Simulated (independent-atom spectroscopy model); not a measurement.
Calculated for a thin film: kinematic factor at the mean atomic weight, Rutherford cross section in the laboratory frame with L'Ecuyer screening, area = atoms × cross section. Energy loss, isotope splitting and nuclear resonances are left out, resolution is ideal, and atoms about as light as the ion give no peak. Conditions: 0.3 MeV ¹H ions, scattering angle 150°.

Question: Which composition gives this spectrum?

| energy (keV) | relative intensity |
| --- | --- |
| 237.1 | 7.8 |
| 287.4 | 38.9 |
| 290.6 | 100.0 |
| 291.9 | 41.6 |

In this model the signal per atom, relative to the largest, is 0.0210 for the peak at 237.1, 0.467 for the peak at 287.4, 0.801 for the peak at 290.6, 1.00 for the peak at 291.9.

A. Ba₃SrSn₄O₁₂
B. BaSr₂Sn₃O₉
C. BaSr₃Sn₄O₁₂
D. BaSrSn₂O₆

Answer: B. Assignments: 237.1 O, 287.4 Sr, 290.6 Sn, 291.9 Ba. Intensity over signal per atom gives O 7.8/0.0210 ≈ 370, Sr 38.9/0.467 ≈ 83, Sn 100.0/0.801 ≈ 120, Ba 41.6/1.00 ≈ 42, in the ratio 9 : 2 : 3 : 1.
